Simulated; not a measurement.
Sc₂Si₂O₇:
Space group C2/m (No. 12); a = 6.5139 Å, b = 8.4992 Å, c = 4.6881 Å, α = 90.00°, β = 102.80°, γ = 90.00°

```csv
atom,site,symmetry,x,y,z
Sc,4g,2,0.0000,0.3097,0.0000
Si,4i,m,0.2240,0.0000,0.4080
O,8j,1,0.2360,0.1575,0.2132
O,2c,2/m,0.5000,0.5000,0.5000
O,4i,m,0.1061,0.5000,0.2795
```
(The calculation used a cell of 11 atoms; values per cell refer to that cell.)

Relaxed at zero pressure with the unnamed program at the r²SCAN level (PAW).

**Question.** The volume is raised by 9 % and shape and atoms relax at that volume. What pressure results, and how do the axes share the change?

**Answer.** -12.6 GPa; a 2.7 %, b 3.5 %, c 2.8 %; the energy rises by 44 meV/atom.

**Question.** The gap sampled on the k-mesh is 4.95 eV before. And after?

**Answer.** 4.50 eV.

**Question.** Give the new structure.

**Answer.** 
Space group C2/m (No. 12); a = 6.688 Å, b = 8.797 Å, c = 4.822 Å, α = γ = 90.00°, β = 103.47°

```
atom  site  symmetry       x       y       z
----  ----  --------  ------  ------  ------
Sc      4g         2  0.0000  0.3133  0.0000
Si      4i         m  0.2185  0.0000  0.4043
O       8j         1  0.2304  0.1534  0.2091
O       2c       2/m  0.5000  0.5000  0.5000
O       4i         m  0.1103  0.5000  0.2847
```

The phase is kept; no other phase was compared at this pressure.

The workflow started from a Materials Project entry (that database holds measured and hypothetical structures alike); the Crystallography Open Database files this formula in space group No. 12, but the cells were not matched. Whether it is the stable phase at ambient conditions was not checked. The r²SCAN relaxation kept the symmetry of its start; its stability against distortions is not shown here. The run is not spin-polarised.

Potentials: the later of the program's two PAW sets.
